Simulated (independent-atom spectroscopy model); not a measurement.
X-ray reflectivity of AlN / PbS / SiO₂ / BN / GaN

Simulated: specular X-ray reflectivity by Parratt recursion with Névot-Croce roughness and Henke factors; no beam divergence or background; θ is the grazing angle of incidence, not 2θ. Photon energy 8047.8 eV; layers from the top.

```csv
layer,density (g/cm³),thickness (nm),roughness of its top (nm)
AlN,3.14,31.3,0.65
PbS,7,4.15,0.2
SiO₂,2.11,7.54,0.69
BN,2.01,4.53,0.62
GaN,6.15,substrate,0.18
```

(θ (°), log₁₀ R): (0.070, 0.00), (0.090, 0.00), (0.110, -0.01), (0.130, -0.01), (0.150, -0.01), (0.170, -0.01), (0.190, -0.01), (0.210, -0.02), (0.230, -0.02), (0.250, -0.05), (0.270, -0.75), (0.290, -0.48), (0.310, -0.09), (0.330, -0.17), (0.350, -0.74), (0.370, -0.70), (0.390, -0.82), (0.410, -1.36), (0.430, -2.40), (0.450, -2.67), (0.470, -2.97), (0.490, -1.66), (0.510, -1.31), (0.530, -1.32), (0.550, -1.58), (0.570, -1.80), (0.590, -1.59), (0.610, -1.48), (0.630, -1.62), (0.650, -2.03), (0.670, -2.71), (0.690, -2.70), (0.710, -2.59), (0.730, -2.73), (0.750, -2.71), (0.770, -2.57), (0.790, -2.66), (0.810, -3.02), (0.830, -2.88), (0.850, -2.49), (0.870, -2.38), (0.890, -2.54), (0.910, -3.00), (0.930, -3.42), (0.950, -3.09), (0.970, -3.05), (0.990, -3.45), (1.010, -5.80), (1.030, -3.62), (1.050, -3.29)

The reflectivity stays below one half from 0.35° on. Away from its ends the grid shows 9 minima deeper than 0.02 in log₁₀ R, and log₁₀ R is -3.3 at 1.05°.
